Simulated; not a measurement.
BaF₂:
```
CELL_PARAMETERS angstrom
      6.64280     0.00000     0.00000
      0.00000     4.01359     0.00000
      0.00000     0.00000     7.85732
ATOMIC_POSITIONS crystal
  Ba 0.24984 0.75000 0.11449
  Ba 0.75016 0.25000 0.88551
  Ba 0.25016 0.25000 0.61449
  Ba 0.74984 0.75000 0.38551
  F  0.02777 0.25000 0.33294
  F  0.97223 0.75000 0.66706
  F  0.47223 0.75000 0.83294
  F  0.52777 0.25000 0.16706
  F  0.64126 0.25000 0.57026
  F  0.35874 0.75000 0.42974
  F  0.85874 0.75000 0.07026
  F  0.14126 0.25000 0.92974
```

Relaxed with PBEsol. Special points in fractions of this cell's reciprocal vectors: Γ (0.000, 0.000, 0.000); X (0.500, 0.000, 0.000); S (0.500, 0.500, 0.000); Y (0.000, 0.500, 0.000); Z (0.000, 0.000, 0.500); U (0.500, 0.000, 0.500); R (0.500, 0.500, 0.500); T (0.000, 0.500, 0.500).

### Question
List the band energies nearest the valence-band maximum at these points for plane-wave PAW PBEsol.

### Answer
In eV from the valence-band maximum; about four levels below and three above (degenerate sets whole), none deeper than 8.9 eV; points with the same levels are listed once.

```json
[
 {"k": "Γ", "below": "-0.20 -0.06 -0.06 0.00", "above": "7.06 7.12 7.91"},
 {"k": "X", "below": "-0.31 -0.31 -0.10 -0.10", "above": "7.84 7.84 8.14 8.14"},
 {"k": "S", "below": "-0.23 -0.23 -0.23 -0.23", "above": "8.54 8.54 8.54 8.54"},
 {"k": "Y", "below": "-0.26 -0.26 -0.13 -0.13", "above": "8.12 8.12 8.62 8.62"},
 {"k": "Z", "below": "-0.20 -0.20 -0.12 -0.12", "above": "7.67 7.67 8.07 8.07"},
 {"k": "U", "below": "-0.20 -0.20 -0.19 -0.19", "above": "8.06 8.06 8.34 8.34"},
 {"k": "R", "below": "-0.14 -0.14 -0.14 -0.14", "above": "8.40 8.40 8.40 8.40"},
 {"k": "T", "below": "-0.33 -0.33 -0.24 -0.24", "above": "7.99 7.99 8.27 8.27"}
]
```

Space group Pnma. The first step of the workflow began from a Materials Project structure, measured or hypothetical; the Crystallography Open Database copy checked does not list it. It is not the phase usual at ambient conditions (space group No. 225). Symmetry was held in the PBEsol relaxation; whether a distortion lowers the energy is not shown. Spin–orbit coupling is left out wherever it is not named.

Potentials: the later of the program's two PAW sets.
